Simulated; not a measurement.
GeI:
```xyz
4
Lattice="4.3035 0.0000 0.0000 -2.1517 3.7269 0.0000 0.0000 0.0000 38.0000" Properties=species:S:1:pos:R:3 pbc="T T F"
Ge     0.0000     2.4846    18.6567
Ge     2.1517     1.2423    19.3433
I      0.0000     2.4846    16.0954
I      2.1517     1.2423    21.9046
```
The layer is periodic in x and y and isolated along z.

Relaxed with PBE. Special points in fractions of this cell's reciprocal vectors: Γ (0.000, 0.000, 0.000); M (0.500, 0.000, 0.000); K (0.333, 0.333, 0.000).

Problem. List the band energies nearest the Fermi level at these points for PBE with spin–orbit coupling (plane waves, PAW).

Solution. In eV from the Fermi level; about four levels below and three above (degenerate sets whole), none deeper than 8.9 eV; points with the same levels are listed once.

```tsv
k	below	above
Γ	-0.67 -0.67 -0.35 -0.35	0.16 0.16 1.55 1.55
M	-1.35 -1.35 -0.70 -0.70	0.58 0.58 2.46 2.46
K	-1.84 -1.84 -1.59 -1.59	2.44 2.44 2.51 2.51
```

Space group P-3m1 (capped honeycomb (chair)-type). The layer was typed in or built on a layer type; whether it exists free-standing was not checked. The PBE relaxation kept the symmetry of its start; its stability against distortions is not shown here.

Potentials: the later of the program's two PAW sets.
